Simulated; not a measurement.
### Question
TaRu (L1₀ or tetragonal B2, P4/mmm) is relaxed with PBE (plane waves, PAW). What lattice parameters of the conventional cell result?

### Answer
a = 3.056 Å, c = 3.424 Å.

The first step of the workflow began from a Materials Project structure, measured or hypothetical; the Crystallography Open Database files this formula in space group No. 123, but the cells were not matched. Whether it is the stable phase at ambient conditions was not checked. Symmetry was held in the PBE relaxation; its stability against distortions is not shown here. The run is not spin-polarised. Axis ratios of metals converge slowly with the k-mesh, so a and c are less sure than the volume. Scalar-relativistic: spin–orbit coupling is off unless named, which matters more the heavier the elements.

Potentials: the later of the program's two PAW sets.
